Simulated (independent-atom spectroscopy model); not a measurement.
**Electron backscattering and penetration of NaInMo₆Se₆**

Material: NaInMo₆Se₆, density 5.443 g/cm³ (from a DFT-relaxed cell). Monte Carlo simulation with 6000 electron tracks, free-atom Dirac elastic cross sections and the Joy-Luo stopping power; no straggling, secondaries or channelling.

Beam tilt 60° from the normal.

```
beam (keV)  backscatter coefficient  mean exit energy / beam energy  depth holding 99 % of tracks (nm)  median deposition depth (nm)  radius holding 90 % of exits (nm)
         5                     0.53                            0.77                                170                            42                                100
        15                     0.53                            0.79                                980                           260                                600
        30                     0.56                            0.80                               3200                           820                               1800
```

Run: 1.1 s of CPU time on 1 thread of Intel(R) Xeon(R) Processor @ 2.60GHz (shared host), peak memory 0.87 GiB.
